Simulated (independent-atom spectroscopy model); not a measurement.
Calculated for a thin film: kinematic factor at the mean atomic weight, Rutherford cross section in the laboratory frame with L'Ecuyer screening, area = atoms × cross section. Energy loss, isotope splitting and nuclear resonances are left out, resolution is ideal, and atoms about as light as the ion give no peak. Conditions: 2 MeV ⁴He ions, scattering angle 170°.

Q: Which composition gives this spectrum?

```csv
energy (keV),relative intensity
1525,6.8
1799,100.0
```

In this model the signal per atom, relative to the largest, is 0.204 for the peak at 1525, 1.00 for the peak at 1799.

A. SmNi₅
B. SmNi
C. Sm₃Ni
D. SmNi₃

A: C. Assignments: 1525 Ni, 1799 Sm. Intensity over signal per atom gives Ni 6.8/0.204 ≈ 33, Sm 100.0/1.00 ≈ 100, in the ratio 1 : 3.
